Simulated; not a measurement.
A run. Input:

Input:
```yaml
crystal:
  lattice:
    - [3.801869321, 0.0, 0.0]
    - [-1.9009346605, 3.2925154139, 0.0]
    - [0.0, 0.0, 6.5189]
  atoms:
    - { symbol: In, position: [0.6666666667, 0.3333333333, 0.78038] }
    - { symbol: In, position: [0.3333333333, 0.6666666667, 0.21962] }
    - { symbol: Te, position: [0.0, 0.0, 0.5] }
    - { symbol: O, position: [0.6666666667, 0.3333333333, 0.12817] }
    - { symbol: O, position: [0.3333333333, 0.6666666667, 0.87183] }
kpoints:
  mp_grid: { grid: [7, 7, 4] }
hamiltonian:
  xc: r2scan
  pseudopotentials: { kind: paw }
scf:
  occupations: { method: gaussian, width: 0.05 }
relax:
  f_tol: 0.02
  max_steps: 150
  cell: {}
output: { eigenvalues: true }
```

Output (shortened):

```
Pseudopotential: In, paw, valence charge 13
Pseudopotential: Te, paw, valence charge 16
Pseudopotential: O, paw, valence charge 6
Functional definition: r2SCAN
Crystal: 5 atoms, lattice volume = 81.602 Å³
Basis set: ecut = 500 eV, 2033 PW (Γ), exchange–correlation on 120×120×192 points (64 copies of the dense FFT grid, shifted against one another)
Bands: 33, of which v1, the nominal top of the filled ones, is band 27 counted from 1 (26 counted from 0)
Symmetry: 12 space group operations
Space group: P-3m1 (ITA 164), of the structure as read, at distance tolerance 4.3e-5 Å
k-points: 28 of 196
SCF 1 converged in 7 iterations: F = -19355.338925 eV  dr2 = 6.92e-8
relax step   1: F+E_penalty+E_count = -19355.33892477 eV  Δ(F+E_penalty+E_count) = +0.000e0 eV  max|allowed force component| = 2.498e0 eV/Å  Δτ_max = 0.0000 Å  P = +7.087 GPa  Ω = 81.602 Å³  (7 SCF iters, dr2 threshold 1.00e-7 eV, accepted)
Crystal: 5 atoms, lattice volume = 88.268 Å³
Basis set: ecut = 500 eV, 2251 PW (Γ), exchange–correlation on 120×120×192 points (64 copies of the dense FFT grid, shifted against one another)
SCF 2 converged in 8 iterations: F = -19355.855910 eV  dr2 = 3.82e-7
relax step   2: F+E_penalty+E_count = -19355.85590964 eV  Δ(F+E_penalty+E_count) = -5.170e-1 eV  max|allowed force component| = 5.797e-1 eV/Å  Δτ_max = 0.1933 Å  P = -0.144 GPa  Ω = 88.268 Å³  energy of the carried Pulay correction = -2.177e-3 eV  (8 SCF …
Crystal: 5 atoms, lattice volume = 88.321 Å³
Basis set: ecut = 500 eV, 2227 PW (Γ), exchange–correlation on 120×120×192 points (64 copies of the dense FFT grid, shifted against one another)
SCF 3 converged in 6 iterations: F = -19355.917636 eV  dr2 = 4.06e-7
relax step   3: F+E_penalty+E_count = -19355.91763610 eV  Δ(F+E_penalty+E_count) = -6.173e-2 eV  max|allowed force component| = 2.174e-1 eV/Å  Δτ_max = 0.0681 Å  P = -0.505 GPa  Ω = 88.321 Å³  energy of the carried Pulay correction = -2.193e-3 eV  (6 SCF …
Crystal: 5 atoms, lattice volume = 87.623 Å³
Basis set: ecut = 500 eV, 2215 PW (Γ), exchange–correlation on 120×120×192 points (64 copies of the dense FFT grid, shifted against one another)
SCF 4 converged in 6 iterations: F = -19355.923910 eV  dr2 = 6.20e-8
relax step   4: F+E_penalty+E_count = -19355.92391017 eV  Δ(F+E_penalty+E_count) = -6.274e-3 eV  max|allowed force component| = 7.134e-2 eV/Å  Δτ_max = 0.0102 Å  P = +0.275 GPa  Ω = 87.623 Å³  energy of the carried Pulay correction = -1.973e-3 eV  (6 SCF …
Crystal: 5 atoms, lattice volume = 87.612 Å³
Basis set: ecut = 500 eV, 2221 PW (Γ), exchange–correlation on 120×120×192 points (64 copies of the dense FFT grid, shifted against one another)
SCF 5 converged in 5 iterations: F = -19355.927765 eV  dr2 = 4.28e-7
relax step   5: F+E_penalty+E_count = -19355.92776463 eV  Δ(F+E_penalty+E_count) = -3.854e-3 eV  max|allowed force component| = 8.006e-2 eV/Å  Δτ_max = 0.0040 Å  P = +0.261 GPa  Ω = 87.612 Å³  energy of the carried Pulay correction = -1.970e-3 eV  (5 SCF …
Crystal: 5 atoms, lattice volume = 87.519 Å³
Basis set: ecut = 500 eV, 2197 PW (Γ), exchange–correlation on 120×120×192 points (64 copies of the dense FFT grid, shifted against one another)
SCF 6 converged in 6 iterations: F = -19355.933442 eV  dr2 = 3.95e-7
relax step   6: F+E_penalty+E_count = -19355.93344163 eV  Δ(F+E_penalty+E_count) = -5.677e-3 eV  max|allowed force component| = 9.818e-3 eV/Å  Δτ_max = 0.0079 Å  P = +0.527 GPa  Ω = 87.519 Å³  energy of the carried Pulay correction = -1.940e-3 eV  (6 SCF …
Crystal: 5 atoms, lattice volume = 88.030 Å³
Basis set: ecut = 500 eV, 2199 PW (Γ), exchange–correlation on 120×120×192 points (64 copies of the dense FFT grid, shifted against one another)
SCF 7 converged in 9 iterations: F = -19355.934504 eV  dr2 = 3.05e-8
relax step   7: F+E_penalty+E_count = -19355.93450419 eV  Δ(F+E_penalty+E_count) = -1.063e-3 eV  max|allowed force component| = 6.759e-2 eV/Å  Δτ_max = 0.0076 Å  P = -0.035 GPa  Ω = 88.030 Å³  energy of the carried Pulay correction = -2.102e-3 eV  (9 SCF …
Crystal: 5 atoms, lattice volume = 88.011 Å³
SCF 8 converged in 6 iterations: F = -19355.935435 eV  dr2 = 2.17e-7
relax step   8: F+E_penalty+E_count = -19355.93543547 eV  Δ(F+E_penalty+E_count) = -9.313e-4 eV  max|allowed force component| = 1.847e-2 eV/Å  Δτ_max = 0.0034 Å  P = -0.045 GPa  Ω = 88.011 Å³  energy of the carried Pulay correction = -2.096e-3 eV  (6 SCF …
Crystal: 5 atoms, lattice volume = 87.996 Å³
SCF 9 converged in 6 iterations: F = -19355.935462 eV  dr2 = 8.67e-9
relax step   9: F+E_penalty+E_count = -19355.93546214 eV  Δ(F+E_penalty+E_count) = -2.667e-5 eV  max|allowed force component| = 5.462e-3 eV/Å  Δτ_max = 0.0014 Å  P = +0.010 GPa  Ω = 87.996 Å³  energy of the carried Pulay correction = -2.091e-3 eV  (6 SCF …
Crystal: 5 atoms, lattice volume = 87.996 Å³
Basis set: ecut = 500 eV, 2199 PW (Γ), exchange–correlation on 120×120×216 points (64 copies of the dense FFT grid, shifted against one another)
SCF 10 converged in 7 iterations: F = -19355.938992 eV  dr2 = 4.91e-12
relax step  10: F+E_penalty+E_count = -19355.93899177 eV  Δ(F+E_penalty+E_count) = -3.530e-3 eV  max|allowed force component| = 4.100e-3 eV/Å  Δτ_max = 0.0000 Å  P = +0.050 GPa  Ω = 87.996 Å³  stress off target by 1.16e-1 GPa  SCF on the basis re-selected at …
Crystal: 5 atoms, lattice volume = 88.040 Å³
SCF 11 converged in 7 iterations: F = -19355.939012 eV  dr2 = 3.20e-8
relax step  11: F+E_penalty+E_count = -19355.93901172 eV  Δ(F+E_penalty+E_count) = -1.995e-5 eV  max|allowed force component| = 7.637e-4 eV/Å  Δτ_max = 0.0004 Å  P = -0.006 GPa  Ω = 88.040 Å³  energy of the carried Pulay correction = -1.417e-5 eV  (7 SCF …
Crystal: 5 atoms, lattice volume = 88.040 Å³
SCF 12 converged in 5 iterations: F = -19355.939022 eV  dr2 = 5.53e-12
relax step  12: F+E_penalty+E_count = -19355.93902228 eV  Δ(F+E_penalty+E_count) = -1.056e-5 eV  max|allowed force component| = 8.143e-4 eV/Å  Δτ_max = 0.0000 Å  P = -0.006 GPa  Ω = 88.040 Å³  stress off target by 1.01e-2 GPa  SCF on the basis re-selected at …
SCF converged after 5 iterations
Stability not checked: this state was not tested for a lower state beside it, because too few of the mixer's solves of this state at the end of the SCF gave a …
Free energy (F): -19355.939022 eV
Harris-Foulkes:  -19355.939022 eV  (|F-HF|=7.28e-12)
Internal energy: -19355.934946 eV  (E = F + TS)
E sigma→0 (E₀):  -19355.936984 eV
Entropy (-TS):   -0.004077 eV (-0.815 meV/atom)
Fermi energy:    11.221995 eV
--- Per-component energies (eV) ---
  E_band       = -263.808527
  E_kinetic    = 1021.025009
  E_local      = -3750.657928  (includes V_loc(G=0)·N_el)
  E_nonlocal   = 526.310214
  E_hartree    = 1770.794808
  E_xc         = -661.143306
  E_vxc        = -531.969373  (∫ρ·V_xc dr)
  E_paw        = -13384.136504  (= ΣΔE_a)
  E_vpaw       = -1104.261707  (= ΣTr[D̂ρ^β])
  E_aug_tail   = 0.001999  (compensation charges beyond the density's cutoff)
  E_vtau       = 34.153632  (kinetic-family band-sum trace: ∫τ·v_τ [+ j·A + Jᵃ·Aᵃ] dr)
  E_ewald      = -4880.281303
  E_core_change = 2.152065  (= ΣΔE_core)
  E_smearing   = -0.004077  (= −TS)
  E_closure    =  0.000000  (closes the sum)
  Σ components = -19355.939022   (vs F -19355.939022, Δ=0.00e0)
--- Forces (eV/Å), atoms counted from 1 ---
  atom   1  In     0.00000000     0.00000000     0.00081430
  atom   2  In     0.00000000     0.00000000    -0.00081430
  atom   3  Te     0.00000000     0.00000000     0.00000000
  atom   4  O      0.00000000     0.00000000    -0.00018020
  atom   5  O      0.00000000     0.00000000     0.00018020
  max |Σ_I F_I| component: 8.10e-18 eV/Å
--- Stress (GPa, compression-positive) ---
       -0.010144       0.000000       0.000000
        0.000000      -0.010144       0.000000
        0.000000       0.000000       0.001723
  P = ⅓ Tr σ = -0.0062 GPa (-0.062 kbar)
--- Band table (eV; the first three rows and the last of 28) ---
  k-point 0: bands = ["-26.4564", "-26.4455", "-26.4455", "-26.4127", "-26.4127", "-9.6303", "-8.8755", "-4.5324", "-4.5324", "-4.4739", "-4.4739", "-4.4608", "-4.2712", "-4.2712", "-4.2214", "-4.2214", "-3.6459", "-1.6638", "3.8951", "6.2876", "6.7461", …
  k-point 1: bands = ["-26.4564", "-26.4456", "-26.4456", "-26.4127", "-26.4127", "-9.6269", "-8.8774", "-4.5354", "-4.5354", "-4.4724", "-4.4724", "-4.4532", "-4.2706", "-4.2706", "-4.2203", "-4.2203", "-3.6975", "-1.6171", "4.1597", "6.2254", "6.7475", …
  k-point 2: bands = ["-26.4564", "-26.4455", "-26.4455", "-26.4127", "-26.4127", "-9.6235", "-8.8792", "-4.5382", "-4.5382", "-4.4712", "-4.4712", "-4.4447", "-4.2700", "-4.2700", "-4.2191", "-4.2191", "-3.7478", "-1.5729", "4.5692", "5.9500", "6.7092", …
  k-point 27: bands = ["-26.4510", "-26.4486", "-26.4477", "-26.4088", "-26.4054", "-9.2092", "-9.0742", "-4.4720", "-4.3741", "-4.3716", "-4.3501", "-4.3135", "-4.2747", "-4.2490", "-4.2425", "-3.8426", "-3.7227", "0.1564", "3.7738", "3.9812", "4.6204", …
--- Relaxed structure (10 steps of the walk, 10 accepted, 2 SCFs on fresh bases) ---
  F+E_penalty+E_count = -19355.93902228 eV   max|allowed force component| = 8.143e-4 eV/Å   (the final SCF, on the basis selected at the relaxed cell)
  cell:  # Å, volume = 88.0402 Å³
    - [3.7688475442723157, 0.0, 2.5101564052683343e-17]
    - [-1.8844237721361579, 3.263917716330422, -1.2550782026341672e-17]
    - [4.304056033647974e-17, 0.0, 7.157033359123277]
  atoms:
    - { symbol: In, position: [0.6666666666666666, 0.3333333333333333, 0.8088318373570323] }
    - { symbol: In, position: [0.3333333333333333, 0.6666666666666666, 0.19116816264296763] }
    - { symbol: Te, position: [0.0, 0.0, 0.5] }
    - { symbol: O, position: [0.6666666666666666, 0.3333333333333333, 0.11885350433168795] }
    - { symbol: O, position: [0.3333333333333333, 0.6666666666666666, 0.8811464956683122] }
```

Cost: roughly 3 core-minutes on shared cores.

The start of the workflow was typed in or built on a structure type; neither database checked (COD, Materials Project) lists it. Its standing as an ambient phase is unchecked. The cell was relaxed with r²SCAN under the symmetry of its start; whether a distortion lowers the energy is not shown. Spin–orbit coupling is left out wherever it is not named.

Potentials: the later of the program's two PAW sets.

The program is a plane-wave DFT code.
